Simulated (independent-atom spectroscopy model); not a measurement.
# AlTlCl₄: microprobe k-ratios

Material: AlTlCl₄, density 3.506 g/cm³ (from a DFT-relaxed cell). Simulated microprobe data: single-scattering Monte Carlo (8000 tracks, Dirac elastic cross sections, Joy-Luo stopping), k-ratios against notional pure-element standards, absorption on the way out, no fluorescence or Coster-Kronig feeding. H to Be give no line.

Beam 5 keV at normal incidence, take-off angle 40°.

```
 line  mass share (%)  k-ratio  k / mass fraction  escaping fraction  mean depth (nm)
Al Kα             7.2   0.0904               1.25               0.93               80
Tl Mα            54.8    0.418               0.76               0.97               68
Cl Kα            38.0    0.469               1.23               0.96               61
```

Run: 0.17 s of CPU time on 1 thread of Intel(R) Xeon(R) Processor @ 2.60GHz (shared host), peak memory 0.87 GiB. The time includes the standards where they had not yet been cached.
